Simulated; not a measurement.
## How far is this Ta3Ge from the hull?

The calculation used DFT PBE, scalar-relativistic, plane waves, PAW. Settings: cutoff 420 eV, Γ-centred meshes spaced at most about 0.3 Å⁻¹, and about 0.25 Å⁻¹ or finer for metals (2π included), Gaussian smearing. No spin polarisation.

The zero of energy is the elements' standard structures at the same level; no fitted shifts are applied.

Temperature and zero-point effects are left out. Spin–orbit coupling, which can matter for Ta, is left out.

The competitors are the elements and 3 reference phases of this chemical system (from databases or known types: Ta3Ge, Ta5Ge3, TaGe2), relaxed at the same level; other known phases may be missing.

The candidate was reached from: LuIn3 type (Pm-3m).

```cif
data_structure
_symmetry_space_group_name_H-M 'P 1'
_symmetry_Int_Tables_number 1
_cell_length_a 4.1107
_cell_length_b 4.1107
_cell_length_c 4.1107
_cell_angle_alpha 90.000
_cell_angle_beta 90.000
_cell_angle_gamma 90.000
_cell_volume 69.46
loop_
_atom_site_label
_atom_site_type_symbol
_atom_site_fract_x
_atom_site_fract_y
_atom_site_fract_z
_atom_site_occupancy
Ta1 Ta 0.50000 0.00000 0.50000 1
Ta2 Ta 0.00000 0.50000 0.50000 1
Ta3 Ta 0.50000 0.50000 0.00000 1
Ge1 Ge 0.00000 0.00000 0.00000 1
```

Task: Is it stable, and against what?

Result: Not the lowest form: another structure of the same formula lies lower. Its formation energy is -0.073 eV/atom. The lowest competing phase at this composition is this:

```csv
phase,space group,source,share of atoms,ΔE_f (eV/atom)
Ta3Ge,P4_2/n (No. 86),Materials Project,1.0000,-0.283
```

The candidate lies 0.21 eV/atom above this phase. The candidate matches no cell in the subsets of the Crystallography Open Database and the Materials Project at hand. The margin is far too high for a likely synthesis. It has the Cu3Au (L1_2) type.
